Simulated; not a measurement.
Ge$_{3}$N$_{4}$ in space group P6_3/m (No. 176; Ge on 6h, N on 2c, N on 6h) under volume change, plane-wave PAW PBE, shape and atoms relaxed at each volume.

```tsv
V (Å³/atom)	E − E(relaxed) (meV/atom)	P (GPa)	gap on the k-mesh (eV)
11.590	65.6	19.80	2.81
11.972	27.7	12.21	2.49
12.354	6.6	5.64	2.15
12.736	0.0	0.00	1.81
13.118	5.9	-4.83	1.49
13.500	22.5	-8.95	1.17
13.882	48.1	-12.44	0.85
```

Problem. What does a third-order Birch–Murnaghan fit give for V₀, B₀ and B′?

Solution. V₀ = 12.74 Å³/atom, B₀ = 173 GPa, B′ = 4.1.

Problem. How does the gap respond to pressure near equilibrium?

Solution. dE_g/d ln V ≈ -10.9 eV, so dE_g/dP = −(dE_g/d ln V)/B₀ ≈ 63 meV/GPa (for the gap sampled on this mesh).

The cell was relaxed with PBE under the symmetry of its start. Scalar-relativistic: spin–orbit coupling is off unless named, which matters more the heavier the elements.

Potentials: the earlier of the program's two PAW sets.
